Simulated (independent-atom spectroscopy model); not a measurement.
**Ion backscattering of PrMgIn**

Material: PrMgIn, density 5.598 g/cm³ (from a DFT-relaxed cell). Simulated ion backscattering from a thin film (Rutherford cross sections with L'Ecuyer screening, mean atomic weights, no energy loss or resonances); ideal resolution, and atoms about as light as the ion give no peak.

Input settings:

```yaml
task: "rbs"
elements: ["Pr", "Mg", "In"]
counts: [1, 1, 1]
density: 5.598   # g/cm^3
ion: "He"
ion_energy: 2.0   # MeV
scattering_angle: 160   # deg
```

Conditions: 2 MeV ⁴He ions, scattering angle 160°.

```csv
energy (keV),assignment,relative intensity,kinematic factor,cross section (b/sr)
1049,Mg,4.0,0.5247,0.188
1747,In,69.1,0.8735,3.27
1791,Pr,100.0,0.8956,4.73
```

**Question.** How do the shares of the listed intensity compare with the atomic fractions?

**Answer.** Pr: 57.8 % of the intensity, 33.3 % of the atoms; In: 39.9 % of the intensity, 33.3 % of the atoms; Mg: 2.3 % of the intensity, 33.3 % of the atoms. The Rutherford cross section grows roughly as Z².
